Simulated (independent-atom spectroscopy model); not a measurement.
Calculated thin-foil intensities (RBEB ionisation, xraylib yields and rates) for an ideal detector. Only a fixed set of main lines is modelled (Kα, Kβ; from Sc Lℓ, Lη, Lα, Lβ1-4,6,15, Lγ1-3; from Gd Mα and Mβ, which are rough), and Siegbahn partners within 80 eV are merged at their weighted mean. Lines under 0.5 % are left out. Conditions: 120 keV beam, spectrum up to 20 keV.

Q: Every element of the compound shows at least one peak. Which elements are present, and in what ratio?

```
energy (keV)  relative intensity
       0.395                 3.0
       0.401                 1.1
       0.452                 7.4
       0.458                 2.7
       0.525               100.0
       0.529                 1.0
       0.615                 2.6
       0.628                0.69
       0.705                24.1
       0.718                 6.9
       0.792                 1.4
       1.582                 2.6
       1.649                0.98
       1.806                66.1
       1.872                28.4
       1.943                 3.9
       4.509                31.5
       4.932                 4.1
       6.400                30.2
       7.058                 4.1
      14.142                33.4
      15.832                 5.3
      16.085                0.68
```

In this model the signal per atom, relative to the largest, is 0.951 for the peak at 4.509, 0.504 for the peak at 0.525, 0.913 for the peak at 6.400, 1.00 for the peak at 1.806.

A: Sr₂TiFeO₆. Assignments: 0.395 Ti Lℓ, 0.401 Ti Lη, 0.452 Ti Lα1,2, 0.458 Ti Lβ1, 0.525 O Kα1,2, 0.529 Ti Lβ3,4, 0.615 Fe Lℓ, 0.628 Fe Lη, 0.705 Fe Lα1,2, 0.718 Fe Lβ1, 0.792 Fe Lβ3,4, 1.582 Sr Lℓ, 1.649 Sr Lη, 1.806 Sr Lα1,2, 1.872 Sr Lβ1, 1.943 Sr Lβ3,4, 4.509 Ti Kα1,2, 4.932 Ti Kβ1,3, 6.400 Fe Kα1,2, 7.058 Fe Kβ1,3, 14.142 Sr Kα1,2, 15.832 Sr Kβ1,3, 16.085 Sr Kβ2. Intensity over signal per atom gives Ti 31.5/0.951 ≈ 33, O 100.0/0.504 ≈ 200, Fe 30.2/0.913 ≈ 33, Sr 66.1/1.00 ≈ 66, in the ratio 1 : 6 : 1 : 2.
